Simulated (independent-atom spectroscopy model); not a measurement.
Calculated: angle-resolved photoelectron peak ratio of a uniform film on a substrate, with effective attenuation lengths from TPP-2M inelastic mean free paths (nominal band gaps) corrected for elastic scattering by the single-scattering albedo, Dirac-Hartree-Slater cross sections, magic-angle geometry in the dipole approximation. Angles are from the surface normal. Film SiC (3.09 g/cm³) on Al₂O₃ (3.95 g/cm³), photon energy 1486.7 eV, peaks C 1s (film) and O 1s (substrate).

Attenuation lengths: 2.35 nm for the film peak in the film, 1.93 nm for the substrate peak in the film and 2.06 nm in the substrate.

Task: The model is R = R∞·[1 − exp(−d/(L_f cos θ))]/exp(−d/(L_s cos θ)), with L_f and L_s the lengths of the film and substrate peaks in the film, and R∞ = 0.2573 the ratio of the two bulk signals. How thick is the film?

```
emission angle (°)  film/substrate ratio
                 0                0.0401
                10                0.0408
                20                0.0429
                30                0.0470
                40                0.0540
                45                0.0591
                50                0.0660
                55                0.0754
```

Result: d = 0.33 nm. At normal emission 1 − exp(−d/L_f) = 0.131 and exp(−d/L_s) = 0.843, which gives R ≈ 0.0401.
